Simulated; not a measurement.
## Energy landscape near a GeBi3 structure

All numbers below come from an electronic-structure code, DFT PBE, scalar-relativistic, plane waves, PAW.

Plane waves to 420 eV, a k mesh through Γ of 10×10×10 on the computed 4-atom cell and Gaussian smearing (0.10 eV); no spin polarisation.

Reference cell:

```yaml
crystal:
  lattice:
    - [0.00000, 3.86682, 3.86682]
    - [3.86682, 0.00000, 3.86682]
    - [3.86682, 3.86682, 0.00000]
  atoms:
    - { symbol: Ge, position: [0.00000, 0.00000, 0.00000] }
    - { symbol: Bi, position: [0.25000, 0.25000, 0.25000] }
    - { symbol: Bi, position: [0.75000, 0.75000, 0.75000] }
    - { symbol: Bi, position: [0.50000, 0.50000, 0.50000] }
```

Each variant moves atoms of this cell by the vectors given, if any (Å), and then applies a symmetric strain (tensor components, Cartesian axes). The reference cell isn't relaxed at this level. Energies are per atom at zero smearing, counted from the lowest variant. Pressure is positive in compression.

1. strain (xx yy zz yz xz xy, %) -0.62 -0.62 -0.62 0.00 0.00 0.00
2. strain (xx yy zz yz xz xy, %) -1.40 -1.40 -1.40 0.00 0.00 0.00
3. strain (xx yy zz yz xz xy, %) -3.21 -3.21 -3.21 0.00 0.00 0.00

| variant | ΔE (meV/atom) | P (GPa) | largest force (eV/Å) | gap on mesh (eV) | space group |
| --- | --- | --- | --- | --- | --- |
| 1 | 0.0 | 1.13 | 0.00 | 0 | Fm-3m |
| 2 | 7.7 | 2.57 | 0.00 | 0 | Fm-3m |
| 3 | ? | ? | ? | ? | ? |

**Question.** Give the withheld rows.

**Answer.**
```csv
variant,ΔE (meV/atom),P (GPa),largest force (eV/Å),gap on mesh (eV),space group
3,49.3,6.50,0.00,0,Fm-3m
```

Spin-orbit coupling is left out, which matters for the bands of heavy elements.

Cost: 3 timed runs behind this (PBE single point; inputs of 4 atoms) needed 8.5 to 9.4 s of wall time each, on one thread (processor not recorded). Launch command: `dft run input.yaml --threads 1 --pin off --max-ram 1331MiB --backend cpu --events-out ev --progress --plain --runs-dir out`. The program was a development build.
